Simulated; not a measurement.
Data:

RbGdSe$_{2}$:
```cif
data_GdRbSe2
_chemical_formula_sum 'Rb1 Gd1 Se2'
_space_group_name_H-M_alt 'P 1'
_space_group_IT_number 1
_cell_length_a 8.32245
_cell_length_b 8.32245
_cell_length_c 8.32245
_cell_angle_alpha 29.727
_cell_angle_beta 29.727
_cell_angle_gamma 29.727
loop_
_space_group_symop_operation_xyz
  'x, y, z'
loop_
_atom_site_label
_atom_site_type_symbol
_atom_site_fract_x
_atom_site_fract_y
_atom_site_fract_z
_atom_site_occupancy
Rb1 Rb 0.00000 0.00000 0.00000 1
Gd1 Gd 0.50000 0.50000 0.50000 1
Se1 Se 0.76752 0.76752 0.76752 1
Se2 Se 0.23248 0.23248 0.23248 1
```
The run is spin-polarised.

This is the r²SCAN-relaxed structure.

All from DFT-r²SCAN with PAW potentials, unless another level is named. Predict the Bader charges.

Rb +0.79, Gd +1.89, Se -1.34 e.

Space group R-3m. The workflow started from a Materials Project entry (that database holds measured and hypothetical structures alike); the Crystallography Open Database files this formula in space group No. 166, but the cells were not matched. Its standing as an ambient phase is unchecked. The cell was relaxed with r²SCAN under the symmetry of its start; its stability against distortions is not shown here. The final state is ferromagnetic. Of 4 collinear orders compared on coarse meshes, two antiferromagnetic ones came out lower by less than 1 meV per atom, which was counted as a tie, so ferromagnetism is not shown to be the ground state. Caveat: open 4f shells can settle in a state that is not the lowest. Other orbital occupations within this spin state were not tried. No Hubbard U is applied. Spin–orbit coupling is left out wherever it is not named.

Potentials: the later of the program's two PAW sets.
